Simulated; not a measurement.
### Question
Free-standing sheets of Ti2CO2, M2XT2 MXene (fcc sites)-type layer and MoAs4Ge2, MA2Z4 (prismatic core, outer Z over the empty site)-type layer are relaxed with the unnamed program at the PBE level (PAW). Aligned at the vacuum level, what band offsets and what type of junction result?

### Answer
Ti2CO2: VBM -5.80, CBM -5.46 eV; MoAs4Ge2: VBM -4.96, CBM -4.50 eV. Valence offset 0.84 eV (MoAs4Ge2 higher), conduction offset 0.96 eV (Ti2CO2 lower): type III (broken gap).

Mismatch of the primitive lattice constants: 3.029 against 3.688 Å, 17.9 %.

Natural alignment of Kohn–Sham levels: no interface dipole, strain or quasiparticle shift.

All cells were relaxed under the symmetry of their starts (and spin orders); stability against distortions was not tested throughout. Rows with no word on spin ran without spin polarisation. Spin–orbit coupling is left out wherever it is not named. Constructed layers (a layer type filled with these elements): Ti2CO2, M2XT2 MXene (fcc sites)-type layer; MoAs4Ge2, MA2Z4 (prismatic core, outer Z over the empty site)-type layer.

Potentials: the later of the program's two PAW sets.
